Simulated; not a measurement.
A geometry of BaF2 away from equilibrium: step 12 of the relaxation of a randomly generated symmetric cell of BaF2 (space group No. 35). Level of theory: PBE (plane waves to 420 eV, PAW, scalar-relativistic). Γ-centred k-mesh 7×7×6 on the run's cell (coarser than for final values), Fermi–Dirac smearing 0.05 eV.

```xyz
3
Lattice="2.4142 -2.9414 0.0000 2.4142 2.9414 0.0000 0.0000 0.0000 4.7333" Properties=species:S:1:pos:R:3:forces:R:3 pbc="T T T" free_energy=-7571.178 pressure_GPa=8.3
Ba     2.4142     0.0000     4.7382    0.0000    0.0000    0.0002
F      2.4142     0.0000     2.3716    0.0000    0.0000    0.0001
F      0.0000     0.0000     0.0057    0.0000    0.0000   -0.0003
```

Positions in Å, forces in eV/Å, free energy of the cell in eV (comparable only within this code, potentials and settings). Largest force: all forces are below 0.005 eV/Å; the geometry lies 0.12 eV/atom above the end of its relaxation.

No spin polarisation in the result.

The run could not lose the symmetry of its start, so the end can be a saddle point.

The end of the path is a generated cell of BaF2: the first start was made by a random draw of sites in a space group, and the end was not matched to a known phase here, so it may be hypothetical. Known forms of BaF2 include space group No. 225.
